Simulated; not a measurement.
In PBEsol in a plane-wave PAW code, LuAlN$_{2}$ in the trigonal phase (P3m1; Lu on 1b, N on 1b, Al on 1c, N on 1c) relaxes to a = 3.398 Å, c = 5.344 Å. Al has 4 nearest neighbours from 1.87 Å (tetrahedral). Its formation energy from the elements is -1.38 eV/atom, with no fitted shifts.

The Kohn–Sham gap is 2.11 eV (indirect). The valence maximum lies at H and the conduction minimum at Γ. Gap from PBEsol with spin–orbit coupling: 2.01 eV. The electron mass is 0.24, 0.24, 0.35 mₑ (principal values). The hole mass is 1.7, 1.7, 3.5 mₑ (principal values).

An equation-of-state fit gives a bulk modulus of 1500 kbar. The relaxed-ion elastic constants in GPa are C11 = 231, C12 = 99.2, C13 = 119, C14 = -6.7, C33 = 214, C44 = 50.8. The elastic constants imply a Debye temperature near 392 K. Perturbation theory gives ε∞ = 6.16 (xx = yy), 5.75 (zz). Letting the ions move raises it to ε0 = 11.3 (xx = yy), 10.6 (zz). Born charges are Lu +2.84, N -2.83 to -2.71, Al +2.70 e. Without the LO–TO term the highest mode at Γ lies at 694 cm⁻¹.

The start of the workflow was typed in or built on a structure type; neither database checked (COD, Materials Project) lists it. Its standing as an ambient phase is unchecked. Symmetry was held in the PBEsol relaxation; its stability against distortions is not shown here. The references are the lowest solids computed at this level, not always the standard phases (solids in place of the gases). Spin–orbit coupling is left out wherever it is not named.

Potentials: the earlier of the program's two PAW sets. The files were generated under PBE; for other functionals the program regenerates the frozen cores, and for LDA and PBEsol the local potential too.
